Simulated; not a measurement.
AgI (zinc blende, F-43m), plane-wave PAW r²SCAN: ε∞ = 4.63, cell volume 71.11 Å³. Infrared-active transverse modes:

```csv
ω_TO (cm⁻¹),oscillator strength S_xx (e²/amu)
96.3,0.02583
```

Compute the static dielectric constant.

Each mode adds (4.921e7/V) S/ω²: 1.93. So ε0 = 6.56.

What LO frequency does the Lyddane–Sachs–Teller relation give?

ω_LO = ω_TO √(ε0/ε∞) = 115 cm⁻¹.

Symmetry was held in the r²SCAN relaxation; phonons on a q-mesh show no instability. No spin polarisation was allowed. Scalar-relativistic: spin–orbit coupling is off unless named, which matters more the heavier the elements.

Potentials: the later of the program's two PAW sets.
